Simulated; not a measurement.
Cr2O3:
```yaml
crystal:
  lattice:
    - [2.47203, 1.42723, 4.54719]
    - [-2.47203, 1.42723, 4.54719]
    - [0.00000, -2.85446, 4.54719]
  atoms:
    - { symbol: Cr, position: [0.65313, 0.65313, 0.65313] }
    - { symbol: Cr, position: [0.34687, 0.34687, 0.34687] }
    - { symbol: Cr, position: [0.84687, 0.84687, 0.84687] }
    - { symbol: Cr, position: [0.15313, 0.15313, 0.15313] }
    - { symbol: O, position: [0.05744, 0.75000, 0.44256] }
    - { symbol: O, position: [0.94256, 0.25000, 0.55744] }
    - { symbol: O, position: [0.75000, 0.44256, 0.05744] }
    - { symbol: O, position: [0.25000, 0.55744, 0.94256] }
    - { symbol: O, position: [0.44256, 0.05744, 0.75000] }
    - { symbol: O, position: [0.55744, 0.94256, 0.25000] }
```
The run started spin-polarised and ended antiferromagnetic.

Relaxed with r²SCAN.

### Question
Give charges and volumes of the independent atoms, and the Cr moments, from Bader basins, DFT-r²SCAN with PAW potentials.

### Answer


```json
[
 {"atom": "Cr1", "Bader moment (μB)": "-2.72", "Bader charge (e)": "+1.85", "Bader volume (Å³)": "7.6"},
 {"atom": "Cr2", "Bader moment (μB)": "2.72", "Bader charge (e)": "+1.85", "Bader volume (Å³)": "7.6"},
 {"atom": "O5", "Bader charge (e)": "-1.23", "Bader volume (Å³)": "11.0"}
]
```

Space group R-3c (corundum). Symmetry was held in the r²SCAN relaxation, as lowered by the spin order. Magnetic state: antiferromagnetic, chosen from 5 collinear starts compared on coarse meshes (ties went to the first, and starts can fall back to one state), not a proven ground state. Textbook magnetic order: antiferromagnetic. Other orbital occupations within this spin state were not tried. No Hubbard U is applied.

Potentials: the later of the program's two PAW sets.
